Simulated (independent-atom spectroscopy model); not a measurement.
Calculated: angle-resolved photoelectron peak ratio of a uniform film on a substrate, with effective attenuation lengths from TPP-2M inelastic mean free paths (nominal band gaps) corrected for elastic scattering by the single-scattering albedo, Dirac-Hartree-Slater cross sections, magic-angle geometry in the dipole approximation. Angles are from the surface normal. Film MoSe₂ (6.8 g/cm³) on Si (2.33 g/cm³), photon energy 5414.7 eV, peaks Mo 2p3/2 (film) and Si 1s (substrate).

Attenuation lengths: 3.84 nm for the film peak in the film, 4.63 nm for the substrate peak in the film and 6.42 nm in the substrate.

Q: The model is R = R∞·[1 − exp(−d/(L_f cos θ))]/exp(−d/(L_s cos θ)), with L_f and L_s the lengths of the film and substrate peaks in the film, and R∞ = 0.6303 the ratio of the two bulk signals. How thick is the film?

| emission angle (°) | film/substrate ratio |
| --- | --- |
| 0 | 0.570 |
| 10 | 0.581 |
| 20 | 0.617 |
| 30 | 0.687 |
| 40 | 0.810 |
| 45 | 0.905 |
| 50 | 1.04 |
| 55 | 1.23 |

A: d = 2.7 nm. At normal emission 1 − exp(−d/L_f) = 0.505 and exp(−d/L_s) = 0.558, which gives R ≈ 0.570.
